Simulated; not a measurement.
**Formation energy of zincblende-structured RaSe**

Level of theory: DFT, PBE, scalar-relativistic, no spin polarisation; plane waves to 600 eV with PAW datasets, Γ-centred 8×8×8 mesh, 0.05 eV Gaussian smearing; PAW files: the program's generated set soft_2.

This is a trial structure: the heavier alkaline earths' oxides and chalcogenides take the rock-salt structure.

It takes space group F-43m (No. 216, cubic). The conventional cell has a = 7.529 Å, b = 7.529 Å, c = 7.529 Å, α = 90.00°, β = 90.00°, γ = 90.00°. Ra (site symmetry -43m) is surrounded by 4 Se at 3.26 Å. Around Se (site symmetry -43m) lie 4 Ra at 3.26 Å. (Neighbours are counted to 15 % beyond the shortest distance.)

The elements were computed in their standard states with the same datasets, cutoff and functional (metals past bismuth relaxed, though not below 94.5 % of their measured volumes, the rest of the way estimated from pressure and bulk modulus). Total energies depend on the potentials used, so only differences within one code and one set of settings carry meaning.

Energy of the relaxed cell (2 atoms, smearing extrapolated to zero): -20830.663 eV. Elements, in eV/atom: Ra -15358.192, Se -5469.080.

Q: What is the formation energy?

A: [-20830.663 − (1 × -15358.192 + 1 × -5469.080)] / 2 = -1.70 eV/atom, or -164 kJ per mole of atoms.

The value is for 0 K, without zero-point energy. Uncorrected semilocal values for oxides, chalcogenides and halides often miss by tenths of an eV an atom. A negative value shows stability against the elements alone, not against other compounds or structures.

Bader charges against formal ones: Ra +1.42 (+2), Se −1.42 (−2). The cations give up 71 % of the formal charge; Bader charges stay under formal ones because the anions' density reaches into the cations' basins.

Formal charges Ra²⁺, Se²⁻ balance and leave closed shells on every ion, so a band insulator is expected, and the gap is 1.98 eV.

Semilocal functionals underestimate band gaps, commonly by a third or more. Scalar-relativistic only: spin–orbit splittings of the heavy atoms' levels are missing.

Cost: 8 of the runs behind this (PBE single point; inputs of 2 atoms) took 3.3 to 23 s of wall time each (median 3.7 s), on 2 threads of Arm Neoverse V2. Launch command: `dft run input.yaml --threads 2 --pin off --max-ram 3072MiB --backend cpu --events-out ev --progress --plain --runs-dir out`. The hosts were shared, so the times are rough. The program was a development build.
